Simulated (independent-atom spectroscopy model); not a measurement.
Simulated ion backscattering from a thin film (Rutherford cross sections with L'Ecuyer screening, mean atomic weights, no energy loss or resonances); ideal resolution, and atoms about as light as the ion give no peak. Conditions: 1.5 MeV ⁴He ions, scattering angle 120°.

Problem. Which composition gives this spectrum?

```tsv
energy (keV)	relative intensity
1147	7.3
1410	100.0
```

In this model the signal per atom, relative to the largest, is 0.0732 for the peak at 1147, 1.00 for the peak at 1410.

A. Sc₃Pt
B. Sc₂Pt
C. ScPt
D. ScPt₃

Solution. C. Assignments: 1147 Sc, 1410 Pt. Intensity over signal per atom gives Sc 7.3/0.0732 ≈ 100, Pt 100.0/1.00 ≈ 100, in the ratio 1 : 1.
